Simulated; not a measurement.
**Relaxing SrSiAg**

Theory: DFT PBE, scalar-relativistic, plane waves, PAW. Settings: 420 eV cutoff, 12×12×10 k-mesh, Gaussian smearing of 0.10 eV, no spin polarisation.

What was changed in SrCuSi: Cu → Ag on all its sites, cell and atoms relaxed.

Command:

```bash
dft run input.yaml --threads 1 --pin off --max-ram 1331MiB --backend cpu --events-out ev --progress --plain --runs-dir out
```

Input:

```yaml
crystal:
  lattice:
    - [4.1966764585, 0.0, 0.0]
    - [-2.0983382293, 3.6344284245, 0.0]
    - [0.0, 0.0, 4.7761642805]
  atoms:
    - { symbol: Sr, position: [0.0, 0.0, 0.0] }
    - { symbol: Si, position: [0.6666666667, 0.3333333333, 0.5] }
    - { symbol: Ag, position: [0.3333333333, 0.6666666667, 0.5] }
basis:
  ecutwfc: 420
kpoints:
  mp_grid: { grid: [12, 12, 10] }
hamiltonian:
  xc: pbe
scf:
  occupations: { method: gaussian, width: 0.1 }
output:
  forces: true
  stress: true
  eigenvalues: true
relax:
  adjacent_minimum: "off"
  f_tol: 0.01
  max_steps: 60
  cell: { stress_tol: 0.1 }
```

F is the free energy. Steps run on the plane waves of an earlier cell, but the last one, and at times one on the way, on a freshly chosen basis, so a repeated geometry can differ a little in energy.

Steps:

| step | F − F(1) (eV) | largest force component (eV/Å) | V (Å³/atom) | P (GPa) |
| --- | --- | --- | --- | --- |
| 1 | 0.0000 | 0.000 | 24.283 | 4.22 |
| 2 | -0.0997 | 0.000 | 25.386 | 0.82 |
| 3 | -0.1233 | 0.000 | 25.544 | 0.06 |
| 4 | -0.1298 | 0.000 | 25.415 | -0.05 |
| 5 | -0.1305 | 0.000 | 25.415 | -0.05 |

Relaxed structure:

```
CELL_PARAMETERS angstrom
4.41939 0.00000 0.00000
-2.20970 3.82731 0.00000
0.00000 0.00000 4.50778
ATOMIC_POSITIONS crystal
Sr 0.00000 0.00000 0.00000
Si 0.66667 0.33333 0.50000
Ag 0.33333 0.66667 0.50000
```

Symmetry: P-6m2, No. 187, hexagonal system. The conventional cell has a = 4.419 Å, b = 4.419 Å, c = 4.508 Å, α = 90.00°, β = 90.00°, γ = 120.00°. Around Sr (site symmetry -6m2) lie 6 Si at 3.40 Å and 6 Ag at 3.40 Å. Si (site symmetry -6m2) has 3 Ag at 2.55 Å as nearest neighbours. Ag (site symmetry -6m2) is surrounded by 3 Si at 2.55 Å.

The run converged. The run took of the order of 90 core-seconds.